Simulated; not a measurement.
Question: Monolayer Cu (flat triangular-type, P6/mmm in the vacuum cell, 1 atoms) is relaxed with DFT-r²SCAN+D4 with PAW potentials. What in-plane lattice constant results?

Answer: a = 2.387 Å.

Electronic character: metallic. Work function: 4.9 eV with a 30 × 30 k-mesh, but about 4.7 eV with the Fermi level of a 48 × 48 mesh, so it is not converged to 0.1 eV.

The layer was typed in or built on a layer type; whether it exists free-standing was not checked. It is flat by the symmetry kept. The r²SCAN+D4 relaxation kept the symmetry of its start; its stability against distortions is not shown here. The run is not spin-polarised. The pairwise dispersion correction was not fitted to metals.

Potentials: the later of the program's two PAW sets.
